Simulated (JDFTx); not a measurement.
Ba(100) slab cut from bulk Ba (space group Fm-3m, indices of the conventional cell, lattice of the Materials Project entry mp-10679, not re-optimised): 4 atoms in 4 planes, a 1x1 cell of 20.90 Å² (|a| = 4.572, |b| = 4.572 Å), 9.7 Å between the outermost planes, cell height 25.7 Å, 6×6×1 k mesh, Fermi smearing 0.01 Ha, no spin polarisation. This isn't the element's usual form at ambient conditions.

Method: PBE, GBRV ultrasoft potentials, plane waves to 20/100 Ha, in a modified build of JDFTx. Vacuum. The outer atoms relax from bulk positions, keeping the cell's symmetry; the lattice is not PBE's own optimum in this code, and that strain can shift the moves by a few hundredths of an ångström. Input:

```
lattice \
  8.6392206539 0.0000000000 0.0000000000 \
  0.0000000000 8.6392206539 0.0000000000 \
  0.0000000000 0.0000000000 48.5659614029
coords-type Lattice
ion Ba 0.5000000000 0.5000000000 -0.1886769460 1
ion Ba 0.0000000000 0.0000000000 -0.0628923150 0
ion Ba 0.5000000000 0.5000000000 0.0628923150 0
ion Ba 0.0000000000 0.0000000000 0.1886769460 1
ion-species pseudo/ba_pbe_v1.upf
elec-cutoff 20 100
elec-ex-corr gga-PBE
coulomb-interaction Slab 001
coulomb-truncation-embed 0 0 0
kpoint-folding 6 6 1
elec-smearing Fermi 0.01
lcao-params 10
elec-n-bands 30
electronic-scf nIterations 100 energyDiffThreshold 1e-07
ionic-minimize nIterations 10 energyDiffThreshold 1e-5 knormThreshold 4e-4
dump-name vac.$VAR
dump End State Ecomponents EigStats BandEigs Forces ElecDensity IonicPositions Fillings Kpoints Dtot
```

Question: How far do the free atoms of the upper face move along the normal, and how much energy is released?

Answer: Ba (atom 4) -0.08 Å (positive: outward). The free energy falls by 0.008 eV per cell, 3 mJ/m².
